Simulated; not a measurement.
A generated cell, not matched to a known phase here, of KSnF$_{3}$: Pnma (No. 62), oP20, AFLOW prototype AB3C_oP20_62_c_cd_a (as in CaTiO3); a = 6.5650 Å, b = 8.9998 Å, c = 6.3302 Å, α = β = γ = 90.00°; K 4c (0.053, 0.750, 0.482); Sn 4a (0.000, 0.000, 0.000); F 4c (0.054, 0.250, 0.114); F 8d (0.207, 0.061, 0.703). These are r2SCAN (plane waves to 500 eV, PAW, scalar-relativistic) values and carry that method's errors. Element references, the lowest calculated here: K (the ambient body-centred cubic form, left slightly distorted by the relaxation), Sn (Fd-3m), F (R-3m, a generated molecular cell); gases are represented by their molecular solids.

Q: Estimate the formation energy of this Pnma form of KSnF3 from the elements that r2SCAN returns for this input.

A: -2.53 eV/atom.

A lower structure of this composition may exist.

Static energies, no anion corrections, no zero-point energy. Values are rounded to 0.01 eV/atom. Not shown to be the ambient phase of their composition (a lower form may be missing, and a cell relaxed within its start's symmetry can be a saddle point): KSnF3 (Pnma). Spin-orbit coupling is missing from these energies, which matters for elements this heavy. The compounds carry no spin polarisation.
